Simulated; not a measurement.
Method: DFT PBE, scalar-relativistic, plane waves, PAW. All cells share a 420 eV cutoff and Γ-centred k meshes spaced at most about 0.3 Å⁻¹ (about 0.25 or finer for metals, 2π included). No spin polarisation.

These are static total energies at zero pressure.

Compare these two cells of Mg₂H, each relaxed at this level.

1. Space group Fm-3m (No. 225), cubic, a = 5.890 Å. Mg is surrounded by 4 H at 2.55 Å and 6 Mg at 2.94 Å; H has 8 Mg at 2.55 Å.

2. Space group P6/mmm (No. 191), hexagonal, a = 4.896 Å, c = 2.929 Å. Around Mg lie 5 Mg at 2.83–2.93 Å and 6 H at 3.18 Å; H is surrounded by 2 H at 2.93 Å and 12 Mg at 3.18 Å (long contacts).

Task: Which would you expect to be lower, and how large is the difference?

Result: Cell 1 is lower, by 0.36 eV/atom. Cell 1 has the anti-fluorite type, space group Fm-3m (No. 225), 17.0 Å³/atom and no gap on its mesh; cell 2 has space group P6/mmm (No. 191), 20.3 Å³/atom and no gap. Counting H atoms around Mg (those within 1.25 times the shortest such distance or 1.15 times the sum of covalent radii; the shortest distance is added where it is long for a bond), cell 1 has Mg 4 from 2.6 Å and cell 2 has Mg 6 from 3.2 Å. The denser one is the lower, and pressure would at first widen the difference. Even the lower one lies +0.44 eV/atom against the reference forms of the elements (uncorrected), so neither is stable at this level. Both come from invented guesses.

With hydrogen, zero-point motion can shift such differences by 10 meV/atom or more. Cells relaxed within their symmetry can be saddle points.
